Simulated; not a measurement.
ZnS in space group R3m (No. 160; Pearson symbol hR10) at seven volumes, HSE06 in a plane-wave PAW code, shape and atoms relaxed at each. One row is withheld.

```tsv
V (Å³/atom)	P (GPa)	gap on the k-mesh (eV)
18.181	8.62	3.79
18.781	5.28	3.63
19.380	2.43	3.48
19.979	-0.01	3.33
20.579	-2.08	3.19
21.178	-3.85	3.05
21.777	?	?
```

Task: Fit the shown pressures and predict the withheld one.

Result: P = (3/2)B₀(x^(7/2) − x^(5/2))[1 + (3/4)(B′ − 4)(x − 1)] with x = (V₀/V)^(2/3). Least squares on the six rows gives V₀ = 19.978 Å³/atom, B₀ = 74.8 GPa, B′ = 4.26. At V = 21.777, x = 0.9441 and P = -5.37 GPa. The run itself gave -5.36 GPa.

Task: Do the same for the gap.

Result: A parabola in y = ln(V/V₀) gives E_g = 3.33 + (-4.8)y + (0)y² eV; at y = 0.0862 that is 2.92 eV. The run gave 2.93 eV.

The workflow started from an entry of the Crystallography Open Database (COD), which files this formula under 4 space groups. It is not the phase usual at ambient conditions (space group No. 186, 216). The cell was relaxed with HSE06 under the symmetry of its start; its stability against distortions is not shown here.

Potentials: the later of the program's two PAW sets.
